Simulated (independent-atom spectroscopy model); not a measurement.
Calculated: angle-resolved photoelectron peak ratio of a uniform film on a substrate, with effective attenuation lengths from TPP-2M inelastic mean free paths (nominal band gaps) corrected for elastic scattering by the single-scattering albedo, Dirac-Hartree-Slater cross sections, magic-angle geometry in the dipole approximation. Angles are from the surface normal. Film CaF₂ (3.09 g/cm³) on GaAs (5.32 g/cm³), photon energy 1486.7 eV, peaks F 1s (film) and Ga 2p3/2 (substrate).

Attenuation lengths: 2.10 nm for the film peak in the film, 1.11 nm for the substrate peak in the film and 0.826 nm in the substrate.

**Question.** The model is R = R∞·[1 − exp(−d/(L_f cos θ))]/exp(−d/(L_s cos θ)), with L_f and L_s the lengths of the film and substrate peaks in the film, and R∞ = 1.136 the ratio of the two bulk signals. How thick is the film?

```
emission angle (°)  film/substrate ratio
                 0                  52.9
                10                  56.5
                20                  69.5
                30                   102
                40                   190
                45                   297
```

**Answer.** d = 4.4 nm. At normal emission 1 − exp(−d/L_f) = 0.877 and exp(−d/L_s) = 0.0188, which gives R ≈ 52.9.
